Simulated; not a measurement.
Computed frozen-phonon scan: HgF2 (fluorite)

Relaxed HgF₂ (fluorite):

```
HgF2
1.0
    0.00000     5.45310     5.45310
    2.72655     0.00000     2.72655
    2.72655     2.72655     0.00000
Hg F
2 4
Direct
  0.00000   0.00000   0.00000
  0.50000   0.00000   0.00000
  0.37500   0.75000   0.75000
  0.87500   0.75000   0.75000
  0.12500   0.25000   0.25000
  0.62500   0.25000   0.25000
```

The atoms are displaced by Q × the pattern below (from a DFPT mode at L = (0.5, 0.0, 0.0), largest move 1; Q in Å), at fixed cell. It is one choice among 2 degenerate patterns. (q is in reciprocal vectors of the primitive cell; the cell shown is doubled to hold the pattern.)

```tsv
atom	x	y	z
F3	-0.285	0.520	-0.805
F4	0.285	-0.520	0.805
F5	-0.285	0.520	-0.805
F6	0.285	-0.520	0.805
```

Atoms not listed stay in place.

These are LDA (plane waves to 420 eV, PAW, scalar-relativistic) values and carry that method's errors. k mesh 5×10×10 (Γ-centred), Fermi-Dirac smearing 0.05 eV. The energy includes the smearing's −TS. Compression counts positive. HgF2 was relaxed with its symmetry unable to fall. Spin-orbit coupling is left out, though Hg is heavy. The zero of ΔE is the undisplaced structure.

| Q (Å) | ΔE (meV/cell) | −dE/dQ from forces (eV/Å) | P (GPa) |
|---|---|---|---|
| -0.280 | 450 | 3.365 | 4.46 |
| -0.233 | 309 | 2.707 | 3.06 |
| -0.187 | 197 | 2.124 | 1.95 |
| -0.140 | 110 | 1.579 | 1.09 |
| -0.093 | 49 | 1.050 | 0.48 |
| -0.047 | 12 | 0.525 | 0.12 |
| 0.000 | 0 | 0.000 | 0.00 |
| 0.047 | 12 | -0.525 | 0.12 |
| 0.093 | 49 | -1.050 | 0.48 |
| 0.140 | 110 | -1.579 | 1.09 |
| 0.187 | 197 | -2.124 | 1.95 |
| 0.233 | 309 | -2.707 | 3.06 |
| 0.280 | 450 | -3.365 | 4.46 |

Key numbers:

* **Energy at Q = 0.280 Å**: 450 meV/cell
* **Space group of the distorted cell**: P-1 (No. 2), lowered from Fm-3m
* **Symmetry of the curve**: even: the same for both signs
* **Shape of the curve**: a single well with its minimum at or next to zero displacement
* **Harmonic wavenumber from the curvature (finite differences)**: 201 cm⁻¹

(For displaced atoms, the force is minus the slope of the energy, and its curvature is a force constant, which sets phonon frequencies.)
